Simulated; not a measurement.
Formation energy of CrB-type RaB

The computed numbers are results of PBE, scalar-relativistic (no spin polarisation) in a plane-wave PAW code at 600 eV, 8×8×10 k-mesh, Gaussian smearing of 0.05 eV; PAW files: the program's generated set soft_2.

The cell came from substitution into a structure type; whether the compound takes it is for experiment to say.

Symmetry: Cmcm, No. 63, orthorhombic system. The conventional cell has a = 4.269 Å, b = 16.813 Å, c = 3.368 Å, α = 90.00°, β = 90.00°, γ = 90.00°. Ra (site symmetry m2m) has 6 B at 3.05 to 3.31 Å and 2 Ra at 3.37 Å as nearest neighbours. Around B (site symmetry m2m) lie 2 B at 1.71 Å. (Neighbours are counted to 15 % beyond the shortest distance.)

The elements were computed in their standard states with the same datasets, cutoff and functional (metals past bismuth relaxed, though not below 94.5 % of their measured volumes, the rest of the way estimated from pressure and bulk modulus). Total energies depend on the potentials used, so only differences within one code and one set of settings carry meaning.

Energy of the relaxed cell (4 atoms, smearing extrapolated to zero): -31027.212 eV. Elements, in eV/atom: Ra -15358.192, B -155.916.

What is the formation energy?

[-31027.212 − (2 × -15358.192 + 2 × -155.916)] / 4 = 0.25 eV/atom, or 24 kJ per mole of atoms.

The value is for 0 K, without zero-point energy. A positive value means that this structure is unstable even against the elements at this level.

For elements this heavy, spin–orbit coupling would shift levels and gaps; it isn't included here.

Wall times with 4 atoms in the input, where recorded: PBE single point, 2.4 min; PBE fixed-volume relaxation (6 runs), 2.3 to 2.7 min each. They ran on 2 threads of Arm Neoverse V1. Launch command: `dft run input.yaml --threads 2 --pin off --max-ram 3072MiB --backend cpu --events-out ev --progress --plain --runs-dir out`. Each time covers all that its run computed. The hosts were shared with other jobs. The program was a development build.
